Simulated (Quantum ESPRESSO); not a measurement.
Tl$_{3}$VSe$_{4}$, space group I-43m (No. 217):

```yaml
crystal:
  lattice:
    - [-3.91937, 3.91937, 3.91937]
    - [3.91937, -3.91937, 3.91937]
    - [3.91937, 3.91937, -3.91937]
  atoms:
    - { symbol: V, position: [0.00000, 0.00000, 0.00000] }
    - { symbol: Tl, position: [0.50000, 0.50000, 0.00000] }
    - { symbol: Tl, position: [0.00000, 0.50000, 0.50000] }
    - { symbol: Tl, position: [0.50000, 0.00000, 0.50000] }
    - { symbol: Se, position: [0.66378, 0.66378, 0.66378] }
    - { symbol: Se, position: [0.33622, 0.00000, 0.00000] }
    - { symbol: Se, position: [0.00000, 0.00000, 0.33622] }
    - { symbol: Se, position: [0.00000, 0.33622, 0.00000] }
```
Geometry: a computed entry of the Materials Project; it was not checked against measured cells. It is Tl3VSe4 in I-43m; whether this form has been observed was not checked. Stability against distortions was not tested. Forces on the atoms reach 0.13 eV/Å at this level. The run has no spin polarisation.

```tsv
site	Wyckoff letter	site symmetry
V	a	-43m
Tl	b	-42m
Se	c	3m
```

Cores are frozen. Tl, Se had no test against all-electron runs. Spin–orbit coupling is left out, a limit on Tl.

Q: Where does symmetry force the field gradient to vanish or to be axial, and what does PBE PAW (JTH datasets; density from pw.x of a modified build of Quantum ESPRESSO, gradients reconstructed from it by a script) give?

A: 
| site | by symmetry | Vzz (a.u.) | η_Q |
|---|---|---|---|
| V | vanishes (cubic site) | 0 | – |
| Tl | axial, η = 0 (an axis of order 3 or more) | -0.957 | 0.00 |
| Se | axial, η = 0 (an axis of order 3 or more) | -0.602 | 0.00 |
